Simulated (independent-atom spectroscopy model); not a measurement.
Simulated ion backscattering from a thin film (Rutherford cross sections with L'Ecuyer screening, mean atomic weights, no energy loss or resonances); ideal resolution, and atoms about as light as the ion give no peak. Conditions: 1 MeV ⁴He ions, scattering angle 120°.

Question: Which composition gives this spectrum?

```
energy (keV)  relative intensity
         464                28.9
         677                30.6
         815               100.0
```

In this model the signal per atom, relative to the largest, is 0.0826 for the peak at 464, 0.306 for the peak at 677, 1.00 for the peak at 815.

A. Co₂PO₅
B. Co₃P₄O₁₄
C. Co₃P₂O₈
D. Co₂P₂O₇

Answer: D. Assignments: 464 O, 677 P, 815 Co. Intensity over signal per atom gives O 28.9/0.0826 ≈ 350, P 30.6/0.306 ≈ 100, Co 100.0/1.00 ≈ 100, in the ratio 7 : 2 : 2.
